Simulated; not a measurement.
# AlCo$_{2}$O$_{2}$: settings compared

Run with:

```bash
dft run input.yaml --threads 1 --pin off --max-ram 2560MiB --backend cpu --events-out ev --progress --plain --runs-dir out
```

The input file (plane waves):

```yaml
crystal:
  lattice:
    - [0.0, 4.548551, 0.0]
    - [3.394641, 0.0, 0.0]
    - [1.69732, 2.274275, -3.566691]
  atoms:
    - { symbol: Co, position: [0.7307, 0.5, 0.0] }
    - { symbol: Co, position: [0.2693, 0.5, 0.0] }
    - { symbol: O, position: [0.29762, 0.79762, 0.40476] }
    - { symbol: O, position: [0.70238, 0.20238, 0.59524] }
    - { symbol: Al, position: [0.0, 0.0, 0.0] }
  symmetry: { tolerance: 0.0003 }
kpoints:
  mp_grid: { grid: [6, 6, 6], shift: [0, 0, 0] }
magnetization:
  spin_polarized: false
scf:
  occupations: { method: fermi_dirac }
hamiltonian:
  pseudopotentials: { kind: paw }
  xc: r2scan
basis:
  ecutwfc: 500
output:
  forces: true
  stress: true
  eigenvalues: true
relax:
  max_steps: 40
  cell: {}
```

Origin of the cell: a known structure type with other elements, at an estimated volume, so it need not be a known compound.

The smearing width isn't typed, so it takes its default of 0.1 eV.

Output of this run (shortened):

```
SCF iter   1: F=—  HF=-11931.388403 eV  Δρ=2.00e-2  dr2=1.22e-1  dr2_τ=1.64e-1
SCF iter   2: F=—  HF=-11931.570856 eV  Δρ=1.18e-2  dr2=4.75e-2  dr2_τ=3.21e-3
SCF iter   3: F=—  HF=-11931.580773 eV  Δρ=1.79e-2  dr2=1.27e-1  dr2_τ=3.03e-3  recentre
SCF iter   4: F=—  HF=-11931.570319 eV  Δρ=5.43e-3  dr2=1.16e-2  dr2_τ=8.22e-4
SCF iter   5: F=—  HF=-11931.570015 eV  Δρ=2.56e-3  dr2=3.24e-3  dr2_τ=1.81e-4
SCF iter   6: F=—  HF=-11931.570169 eV  Δρ=2.47e-3  dr2=2.24e-3  dr2_τ=2.84e-5
SCF iter   7: F=—  HF=-11931.569973 eV  Δρ=2.84e-4  dr2=3.00e-5  dr2_τ=1.25e-6
SCF iter   8: F=—  HF=-11931.569981 eV  Δρ=3.25e-4  dr2=4.45e-5  dr2_τ=1.62e-6
SCF iter   9: F=—  HF=-11931.569979 eV  Δρ=3.73e-5  dr2=9.34e-7  dr2_τ=3.50e-8
SCF iter  10: F=—  HF=-11931.569979 eV  Δρ=2.23e-5  dr2=1.63e-7  dr2_τ=1.03e-8
SCF iter  11: F=-11931.569979 eV  HF=-11931.569979 eV  Δρ=9.76e-6  dr2=3.44e-8  dr2_τ=1.15e-9
relax step   1: F+E_penalty+E_count = -11931.569979 eV  Δ(F+E_penalty+E_count) = +0.000e0 eV  max|allowed force component| = 2.008e0 eV/Å  Δτ_max = 0.0000 Å  P = +1.781 GPa  Ω = 55.072 Å³  (1 […]
relax step   2: F+E_penalty+E_count = -11932.435250 eV  Δ(F+E_penalty+E_count) = -8.653e-1 eV  max|allowed force component| = 8.968e-1 eV/Å  Δτ_max = 0.0176 Å  P = -1.211 GPa  Ω = 54.174 Å³ […]
relax step   3: F+E_penalty+E_count = -11933.152941 eV  Δ(F+E_penalty+E_count) = -7.177e-1 eV  max|allowed force component| = 1.389e0 eV/Å  Δτ_max = 0.0427 Å  P = -2.388 GPa  Ω = 52.834 Å³  e […]
relax step   4: F+E_penalty+E_count = -11933.919543 eV  Δ(F+E_penalty+E_count) = -7.666e-1 eV  max|allowed force component| = 1.716e0 eV/Å  Δτ_max = 0.0992 Å  P = -0.981 GPa  Ω = 51.255 Å³  e […]
relax step   5: F+E_penalty+E_count = -11934.511085 eV  Δ(F+E_penalty+E_count) = -5.915e-1 eV  max|allowed force component| = 6.592e-1 eV/Å  Δτ_max = 0.1496 Å  P = +5.767 GPa  Ω = 49.825 Å³ […]
[… 22 lines left out …]
relax step  28: F+E_penalty+E_count = -11935.210708 eV  Δ(F+E_penalty+E_count) = -8.054e-3 eV  max|allowed force component| = 1.467e-2 eV/Å  Δτ_max = 0.0044 Å  P = +0.205 GPa  Ω = 57.848 Å³ […]
relax step  29: F+E_penalty+E_count = -11935.212868 eV  Δ(F+E_penalty+E_count) = -2.160e-3 eV  max|allowed force component| = 3.279e-2 eV/Å  Δτ_max = 0.0043 Å  P = +0.375 GPa  Ω = 58.892 Å³ […]
relax step  30: F+E_penalty+E_count = -11935.212969 eV  Δ(F+E_penalty+E_count) = -1.014e-4 eV  max|allowed force component| = 5.288e-3 eV/Å  Δτ_max = 0.0029 Å  P = -0.219 GPa  Ω = 58.940 Å³ […]
relax step  31: F+E_penalty+E_count = -11935.213182 eV  Δ(F+E_penalty+E_count) = -2.131e-4 eV  max|allowed force component| = 9.015e-3 eV/Å  Δτ_max = 0.0021 Å  P = -0.007 GPa  Ω = 58.818 Å³ […]
relax step  32: F+E_penalty+E_count = -11935.214593 eV  Δ(F+E_penalty+E_count) = -1.411e-3 eV  max|allowed force component| = 9.546e-3 eV/Å  Δτ_max = 0.0000 Å  P = -0.004 GPa  Ω = 58.818 Å³  stress off target by 3.55e-2 GPa […]
SCF 32 converged in 9 iterations: F = -11935.214593 eV  dr2 = 5.28e-12
basis re-selected at this cell: Δ(F+E_penalty+E_count) = -1.411e-3 eV, ΔP = +0.003 GPa vs the last step (what re-selecting the basis moved, of the pressure what is left beyond the Pulay corre […]
SCF converged after 9 iterations
Free energy (F): -11935.214593 eV
Harris-Foulkes:  -11935.214593 eV  (|F-HF|=0.00e0)
Internal energy: -11935.030441 eV  (E = F + TS)
E sigma→0 (E₀):  -11935.122517 eV
Entropy (-TS):   -0.184152 eV (-36.830 meV/atom)
Fermi energy:    10.583792 eV
--- Per-component energies (eV) ---
  E_band       = -788.257476
  E_kinetic    = 1283.375523
  E_local      = -9165.134129  (includes V_loc(G=0)·N_el)
  E_nonlocal   = 1025.275307
  E_hartree    = 3910.835384
  E_xc         = -495.263810
  E_vxc        = -697.825490  (∫ρ·V_xc dr)
  E_paw        = -3843.768645  (= ΣΔE_a)
  E_vpaw       = -1099.859530  (= ΣTr[D̂ρ^β])
  E_aug_tail   = 0.001969  (compensation charges beyond the density's cutoff)
  E_vtau       = 44.238025  (kinetic-family band-sum trace: ∫τ·v_τ [+ j·A + Jᵃ·Aᵃ] dr)
  E_ewald      = -4649.637638
  E_core_change = -0.714402  (= ΣΔE_core)
  E_smearing   = -0.184152  (= −TS)
  Σ components = -11935.214593   (vs F -11935.214593, Δ=0.00e0)
--- Forces (eV/Å), atoms counted from 1 ---
  atom   1  Co    -0.000000     0.004720    -0.000000
  atom   2  Co     0.000000    -0.004720     0.000000
  atom   3  O     -0.000000    -0.000000    -0.009546
  atom   4  O      0.000000     0.000000     0.009546
  atom   5  Al    -0.000000     0.000000     0.000000
  max |Σ_I F_I| component: 1.73e-18 eV/Å
--- Stress (GPa, compression-positive) ---
        0.035496      -0.000000      -0.000000
       -0.000000      -0.019791      -0.000000
       -0.000000      -0.000000      -0.028085
  P = ⅓ Tr σ = -0.0041 GPa (-0.041 kbar)
--- Relaxed structure (29 steps of the walk, 27 accepted, 3 SCFs on fresh bases) ---
  F+E_penalty+E_count = -11935.214593 eV   max|allowed force component| = 9.546e-3 eV/Å   (the final SCF, on the basis selected at the relaxed cell)
  cell:  # Å, volume = 58.8177 Å³
    - [-1.042e-14, 4.242554, -2.973e-7]
    - [5.353787, -1.315e-14, -3.752e-7]
    - [2.676893, 2.121277, -2.589520]
  atoms:
    - { symbol: Co, position: [0.747541, 0.5, 1.983e-18] }
    - { symbol: Co, position: [0.252459, 0.500000, -2.785e-18] }
    - { symbol: O, position: [0.276123, 0.776123, 0.447754] }
    - { symbol: O, position: [0.723877, 0.223877, 0.552246] }
    - { symbol: Al, position: [1.166e-19, 2.006e-19, -4.012e-19] }
```

The same input was run again with these changes:

1. `basis.ecutwfc` 500 → "33.1 Ry"; `scf.lower_state_search` default → light
2. `scf.occupations.width` default → 0.3; `crystal.symmetry` { tolerance: 0.0003 } → { detect: false }
3. `hamiltonian.xc` r2scan → pbesol

```csv
run,end,SCF iterations,volume (Å³/atom),max force component (eV/Å),moment (μB),ΔE(σ→0) (meV/atom)
base,converged,301,11.76,0.010,–,0
1,converged,351,11.77,0.003,–,1.80
2,cut by time,106,–,–,–,–
3,converged,213,11.27,0.001,–,–
```

Energies are compared only where functional, datasets, charge and starting cell are the same.

Caveats of the base run: no spin polarisation, so a magnetic state may lie lower; the k mesh is coarse if the cell is a metal; the relaxation held the start's symmetry, so the end may be a saddle point.

Run 1: the cutoff lies below the datasets' advice.

The base run took 620 s of wall time on 1 CPU thread(s) of a shared host, from the program's own first density.
